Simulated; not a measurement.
ScAs4Ge2:
```xyz
7
Lattice="3.8433 0.0000 0.0000 -1.9217 3.3284 0.0000 0.0000 0.0000 47.0000" Properties=species:S:1:pos:R:3 pbc="T T F"
As     0.0000     2.2189    18.4017
Ge     1.9217     1.1095    19.5313
As     1.9217     1.1095    21.9454
Sc     0.0000     0.0000    23.5000
As     0.0000     2.2189    25.0546
Ge     0.0000     2.2189    27.4687
As     1.9217     1.1095    28.5983
```
Free-standing layer in the xy plane with vacuum along z and no interaction between images.

Relaxed with PBE.

Problem. All from PBE in a plane-wave PAW code, unless another level is named. Give the electronic character.

Solution. metallic.

Problem. Give the work function.

Solution. 5.07 eV.

Space group P-3m1 (MA2Z4 (octahedral core, outer Z over the far inner Z)-type). The layer was typed in or built on a layer type; whether it exists free-standing was not checked. Symmetry was held in the PBE relaxation; its stability against distortions is not shown here. The workflow began spin-polarised and lost its moments. The cell computed holds one Sc atom, so antiferromagnetic order between Sc atoms was not within reach. Spin–orbit coupling is left out wherever it is not named.

Potentials: the later of the program's two PAW sets.
